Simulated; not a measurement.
ReB$_{2}$:
```
CELL_PARAMETERS angstrom
      2.91013     0.00000     0.00000
     -1.45507     2.52025     0.00000
      0.00000     0.00000     7.49619
ATOMIC_POSITIONS crystal
  Re 0.33333 0.66667 0.25000
  Re 0.66667 0.33333 0.75000
  B  0.33333 0.66667 0.54765
  B  0.66667 0.33333 0.04765
  B  0.33333 0.66667 0.95235
  B  0.66667 0.33333 0.45235
```

Relaxed with PBE. Special points in fractions of this cell's reciprocal vectors: Γ (0.000, 0.000, 0.000); M (0.500, 0.000, 0.000); K (0.333, 0.333, 0.000); A (0.000, 0.000, 0.500); L (0.500, 0.000, 0.500); H (0.333, 0.333, 0.500).

Q: List the band energies nearest the Fermi level at these points for PBE in a plane-wave PAW code.

A: In eV from the Fermi level; about four levels below and three above (degenerate sets whole), none deeper than 8.9 eV; points with the same levels are listed once.

| k | below | above |
|---|---|---|
| Γ | -2.27 -2.27 -2.09 -2.09 | 0.22 0.22 2.35 2.35 |
| M | -2.73 -1.94 -1.80 -0.96 | 2.60 2.79 3.80 |
| K | -2.92 -2.92 -2.37 -0.81 | 1.96 1.96 3.78 |
| A | -0.98 -0.98 -0.98 -0.98 | 3.74 3.74 3.74 3.74 |
| L | -3.65 -3.65 -1.34 -1.34 | 1.85 1.85 2.97 2.97 |
| H | -4.00 -4.00 -2.59 -2.59 | 0.80 0.80 2.39 2.39 |

Space group P6_3/mmc. The workflow started from an entry of the Crystallography Open Database (COD). Its standing as an ambient phase is unchecked. The cell was relaxed with PBE under the symmetry of its start; its stability against distortions is not shown here. No spin polarisation was allowed. Spin–orbit coupling is left out wherever it is not named.

Potentials: the later of the program's two PAW sets.
